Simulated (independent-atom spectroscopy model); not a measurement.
## X-ray reflectivity of Ru / Si

Calculated: specular X-ray reflectivity by Parratt recursion with Névot-Croce roughness and Henke factors; no beam divergence or background; θ is the grazing angle of incidence, not 2θ. Photon energy 10000 eV; layers from the top.

```csv
layer,density (g/cm³),thickness (nm),roughness of its top (nm)
Ru,11.21,17.1,0.38
Si,2.33,substrate,0.22
```

| θ (°) | log₁₀ R |
| --- | --- |
| 0.1 | -0.01 |
| 0.15 | -0.02 |
| 0.2 | -0.03 |
| 0.25 | -0.04 |
| 0.3 | -0.07 |
| 0.35 | -0.15 |
| 0.4 | -0.81 |
| 0.45 | -1.02 |
| 0.5 | -1.17 |
| 0.55 | -2.62 |
| 0.6 | -1.68 |
| 0.65 | -1.71 |
| 0.7 | -2.60 |
| 0.75 | -2.59 |
| 0.8 | -2.13 |
| 0.85 | -2.40 |
| 0.9 | -3.84 |
| 0.95 | -2.84 |
| 1 | -2.57 |
| 1.05 | -2.94 |
| 1.1 | -4.82 |
| 1.15 | -3.17 |
| 1.2 | -2.96 |
| 1.25 | -3.37 |
| 1.3 | -5.65 |
| 1.35 | -3.51 |
| 1.4 | -3.31 |
| 1.45 | -3.70 |
| 1.5 | -7.38 |
| 1.55 | -3.84 |
| 1.6 | -3.62 |
| 1.65 | -3.98 |
| 1.7 | -6.32 |
| 1.75 | -4.18 |
| 1.8 | -3.92 |
| 1.85 | -4.23 |
| 1.9 | -5.83 |
| 1.95 | -4.51 |
| 2 | -4.20 |
| 2.05 | -4.46 |

The reflectivity stays below one half from 0.4° on. Away from its ends the grid shows 8 minima deeper than 0.02 in log₁₀ R, and log₁₀ R is -4.5 at 2.05°.
